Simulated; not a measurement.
In2Ge2O7:
Space group C2/m (No. 12); a = 6.7010 Å, b = 8.8237 Å, c = 4.9445 Å, α = 90.00°, β = 102.48°, γ = 90.00°

| atom | site | symmetry | x | y | z |
|---|---|---|---|---|---|
| In | 4g | 2 | 0.0000 | 0.3072 | 0.0000 |
| Ge | 4i | m | 0.2338 | 0.0000 | 0.4070 |
| O | 8j | 1 | 0.2399 | 0.1654 | 0.2116 |
| O | 2c | 2/m | 0.5000 | 0.5000 | 0.5000 |
| O | 4i | m | 0.0913 | 0.5000 | 0.2731 |
(The calculation used a cell of 11 atoms; values per cell refer to that cell.)

Relaxed at zero pressure with DFT-r²SCAN with PAW potentials.

Q: The volume is raised by 3 % and shape and atoms relax at that volume. What pressure results, and how do the axes share the change?

A: -4.2 GPa; a 0.8 %, b 1.4 %, c 1.0 %; the energy rises by 5 meV/atom.

Q: The gap sampled on the k-mesh is 2.75 eV before. And after?

A: 2.50 eV.

Q: Give the new structure.

A: 
Space group C2/m (No. 12); a = 6.7563 Å, b = 8.9435 Å, c = 4.9915 Å, α = 90.00°, β = 102.89°, γ = 90.00°

| atom | site | symmetry | x | y | z |
|---|---|---|---|---|---|
| In | 4g | 2 | 0.0000 | 0.3091 | 0.0000 |
| Ge | 4i | m | 0.2313 | 0.0000 | 0.4046 |
| O | 8j | 1 | 0.2377 | 0.1632 | 0.2079 |
| O | 2c | 2/m | 0.5000 | 0.5000 | 0.5000 |
| O | 4i | m | 0.0927 | 0.5000 | 0.2753 |

The phase is kept; no other phase was compared at this pressure.

The first step of the workflow began from a Materials Project structure, measured or hypothetical; the Crystallography Open Database files this formula in space group No. 12, but the cells were not matched. Whether it is the stable phase at ambient conditions was not checked. The r²SCAN relaxation kept the symmetry of its start; whether a distortion lowers the energy is not shown. Scalar-relativistic: spin–orbit coupling is off unless named, which matters more the heavier the elements.

Potentials: the later of the program's two PAW sets.
